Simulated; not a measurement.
With PBE in a plane-wave PAW code, TiSiB in the orthorhombic phase (Cmcm; Si on 4c, B on 4c, Ti on 4c) relaxes to a = 3.309 Å, b = 13.268 Å, c = 3.068 Å. Against the elements it lies at -0.67 eV/atom, with no fitted shifts.

Electronic character: metallic (no gap).

The start of the workflow was typed in or built on a structure type; neither database checked (COD, Materials Project) lists it. Its standing as an ambient phase is unchecked. Symmetry was held in the PBE relaxation; its stability against distortions is not shown here. No spin polarisation was allowed. The references are the lowest solids computed at this level, not always the standard phases.

Potentials: the earlier of the program's two PAW sets.
